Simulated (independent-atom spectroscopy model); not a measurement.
Ba₂MgGe₂O₇: X-ray fluorescence

Material: Ba₂MgGe₂O₇, density 4.68 g/cm³ (from a DFT-relaxed cell). Simulated primary fluorescence of a thick homogeneous sample (Sherman equation, xraylib cascade cross sections); no secondary enhancement or detector response. Only a fixed set of main lines is modelled (Kα, Kβ; from Sc Lℓ, Lη, Lα, Lβ1-4,6,15, Lγ1-3; from Gd Mα and Mβ, which are rough), and Siegbahn partners within 80 eV are merged at their weighted mean. Lines under 1 keV or 0.3 % are left out.

Conditions: 17.479 keV photons, incidence 60°, take-off 40° from the surface.

| energy (keV) | assignment | relative intensity | depth (μm) |
| --- | --- | --- | --- |
| 4.465 | Ba Lα1,2 | 4.8 | 4.6 |
| 4.827 | Ba Lβ1 | 3.4 | 5.6 |
| 4.897 | Ba Lβ3,4 | 2.0 | 5.7 |
| 5.157 | Ba Lβ2,15 | 1.1 | 6.5 |
| 5.531 | Ba Lγ1 | 0.38 | 3.9 |
| 9.876 | Ge Kα1,2 | 100.0 | 10 |
| 10.980 | Ge Kβ1,3 | 17.8 | 13 |
| 11.101 | Ge Kβ2 | 0.40 | 13 |

The depth is the 1/e sampling depth of each line in this geometry.

**Question.** How do the shares of the listed intensity compare with the atomic fractions?

**Answer.** Ge: 91.1 % of the intensity, 16.7 % of the atoms; Ba: 8.9 % of the intensity, 16.7 % of the atoms. Excitation, fluorescence yield and absorption in the matrix differ from line to line. No peak is listed for Mg, O (not excited, outside the range or under the cut).
